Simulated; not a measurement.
SiGe:
Space group R-3m, hexagonal axes (No. 166); a = b = 3.9209 Å, c = 19.1753 Å, α = β = 90.00°, γ = 120.00°

```
atom  site  symmetry       x       y       z
----  ----  --------  ------  ------  ------
Si      6c        3m  0.0000  0.0000  0.0611
Ge      6c        3m  0.0000  0.0000  0.4359
```
(The calculation used a cell of 4 atoms; values per cell refer to that cell.)

Relaxed with PBEsol.

Question: Give the optical modes at the zone centre with their infrared activity from DFPT, plane-wave PAW PBEsol.

Answer: Transverse frequencies, without the LO–TO term; a row sums one degenerate level.

```csv
ω (cm⁻¹),degeneracy,IR ((D/Å)²/amu),activity,symmetry
74,2,0.00,IR-inactive,Eg
255,1,0.00,IR-inactive,A1g
295,1,0.06,IR,A2u
389,2,0.00,IR-inactive,Eu
410,2,0.00,IR-inactive,Eg
467,1,0.00,IR-inactive,A1g
```

The start of the workflow was typed in or built on a structure type; neither database checked (COD, Materials Project) lists it. Whether it is the stable phase at ambient conditions was not checked. Symmetry was held in the PBEsol relaxation; of distortions, only those at the zone centre were tested.

Potentials: the earlier of the program's two PAW sets. The files were generated under PBE; for other functionals the program regenerates the frozen cores, and for LDA and PBEsol the local potential too.
